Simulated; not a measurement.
Ti2N:
```
CELL_PARAMETERS angstrom
     -2.07316     2.07316     4.43686
      2.07316    -2.07316     4.43686
      2.07316     2.07316    -4.43686
ATOMIC_POSITIONS crystal
  Ti 0.98099 0.48099 0.50000
  Ti 0.23099 0.23099 0.00000
  Ti 0.76901 0.76901 0.00000
  Ti 0.51901 0.01901 0.50000
  N  0.75000 0.25000 0.50000
  N  0.00000 0.00000 0.00000
```

Relaxed with PBE. Special points in fractions of this cell's reciprocal vectors: Γ (0.000, 0.000, 0.000); X (0.000, 0.000, 0.500); P (0.250, 0.250, 0.250); N (0.000, 0.500, 0.000); M (0.500, 0.500, -0.500); S (0.305, 0.695, -0.305); S0 (-0.305, 0.305, 0.305); R (-0.109, 0.109, 0.500); G (0.500, 0.500, -0.109).

List the band energies nearest the Fermi level at these points for PBE (plane waves, PAW).

In eV from the Fermi level; about four levels below and three above (degenerate sets whole), none deeper than 8.9 eV; points with the same levels are listed once.

| k | below | above |
|---|---|---|
| Γ | -1.90 -1.57 -0.17 -0.17 | 0.27 0.65 1.43 1.43 |
| X | -0.97 -0.97 -0.84 -0.84 | 0.44 0.44 0.46 0.46 |
| P | -1.02 -1.02 -0.71 -0.71 | 0.41 0.41 0.48 0.48 |
| N | -1.44 -0.93 -0.90 -0.90 | 0.55 1.19 1.31 |
| M | -1.94 -1.94 -0.97 -0.97 | 1.71 1.71 2.08 2.08 |
| S | -1.64 -1.34 -1.21 -0.69 | 0.68 0.71 1.75 |
| R | -1.19 -1.19 -0.84 -0.84 | 0.09 0.09 0.79 0.79 |

Space group I4_1/amd (anti-anatase). The workflow started from a Materials Project entry (that database holds measured and hypothetical structures alike); the Crystallography Open Database files this formula in space group No. 141, but the cells were not matched. Its standing as an ambient phase is unchecked. The cell was relaxed with PBE under the symmetry of its start; of distortions, only those at the zone centre were tested. The run is not spin-polarised.

Potentials: the later of the program's two PAW sets.
